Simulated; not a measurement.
AgI:
```cif
data_Ag2I2
_chemical_formula_sum 'Ag2 I2'
_space_group_name_H-M_alt 'P63mc'
_space_group_IT_number 186
_space_group_name_Hall 'P 6c -2c'
_cell_length_a 4.56036
_cell_length_b 4.56036
_cell_length_c 7.45149
_cell_angle_alpha 90.000
_cell_angle_beta 90.000
_cell_angle_gamma 120.000
loop_
_atom_site_label
_atom_site_type_symbol
_atom_site_symmetry_multiplicity
_atom_site_Wyckoff_symbol
_atom_site_fract_x
_atom_site_fract_y
_atom_site_fract_z
_atom_site_occupancy
Ag1 Ag 2 b 0.33333 0.66667 0.00240 1
I1 I 2 b 0.33333 0.66667 0.37750 1
```

Relaxed with PBEsol.

Question: Decompose the optical modes at the zone centre into irreducible representations, and say which are infrared and Raman allowed.

Answer: Point group 6mm: Γ_opt = A1 + 2B1 + E1 + 2E2. Infrared: A1, E1. Raman: A1, E1, E2.

Question: Assign frequencies (DFPT, PBEsol in a plane-wave PAW code; without the LO–TO term).

Answer: E2 20, B1 78, A1 107, E1 108, E2 113, B1 124 cm⁻¹.

Subscripts of B labels follow the axes of the standard setting.

Space group P6_3mc (wurtzite). The cell was relaxed with PBEsol under the symmetry of its start. No spin polarisation was allowed. Scalar-relativistic: spin–orbit coupling is off unless named, which matters more the heavier the elements.

Potentials: the earlier of the program's two PAW sets. The files were generated under PBE; for other functionals the program regenerates the frozen cores, and for LDA and PBEsol the local potential too.
